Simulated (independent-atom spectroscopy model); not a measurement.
# MgVFeP₄O₁₄: core-loss edges

Material: MgVFeP₄O₁₄, density 2.881 g/cm³ (from a DFT-relaxed cell). Calculated core-loss signals from Born partial cross sections, each subshell integrated from its own tabulated edge; fine structure, white lines and giant resonances are missing. The tabulated P 2p energy lies about 5 eV above that of elemental phosphorus, near the values of phosphates. Listed are K, p, d and f edges from 35 to 3200 eV; where a pair is split by more than 0.35 of the window only the lower edge is given, and overlap of windows is ignored.

Input settings:

```yaml
task: "eels"
elements: ["Mg", "V", "Fe", "P", "O"]
counts: [1, 1, 1, 4, 14]
density: 2.881   # g/cm^3
beam_energy: 300   # keV
collection_angle: 20   # mrad
window: 100   # eV
```

Conditions: 300 keV beam, collection semi-angle 20 mrad, window 100 eV.

```
edge (eV)  assignment  relative intensity  cross section (b)
       37      V M2,3                28.2              65600
       49     Mg L2,3                73.0             170000
       53     Fe M2,3                16.6              38600
      135      P L2,3               100.0              58200
      512      V L2,3                 2.4               5700
      532         O K                 9.7               1610
      707     Fe L2,3                 1.2               2900
     1303        Mg K               0.099                230
     2146         P K                0.11               65.8
```
